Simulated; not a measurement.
In the unnamed program at the r²SCAN level (PAW), TeO2 in the orthorhombic phase (P2_12_12_1; Te on 4a, O on 4a, O on 4a) relaxes to a = 4.434 Å, b = 4.884 Å, c = 8.782 Å. O on 4a has 2 nearest neighbours from 1.90 Å (bent). Its formation energy from the elements is -100 kJ/mol-atom, with no fitted shifts.

It is gapped at this level: 3.50 eV (indirect). The screened hybrid HSE06 puts the gap at 4.26 eV. Gap from r²SCAN with spin–orbit coupling: 3.37 eV. The electron mass is 0.48, 0.79, 0.93 mₑ (principal values). The hole mass is 2.8, 3.5, 5.1 mₑ (principal values).

The bulk modulus is 267 kbar. Bader charges are Te +2.45, O -1.22 e.

The workflow started from a Materials Project entry (that database holds measured and hypothetical structures alike); the Crystallography Open Database files this formula in space group No. 19, but the cells were not matched. Whether it is the stable phase at ambient conditions was not checked. The cell was relaxed with r²SCAN under the symmetry of its start; its stability against distortions is not shown here. The references are the lowest solids computed at this level, not always the standard phases (solids in place of the gases). Scalar-relativistic: spin–orbit coupling is off unless named, which matters more the heavier the elements.

Potentials: the earlier of the program's two PAW sets. The files were generated under PBE; for other functionals the program regenerates the frozen cores, and for LDA and PBEsol the local potential too.
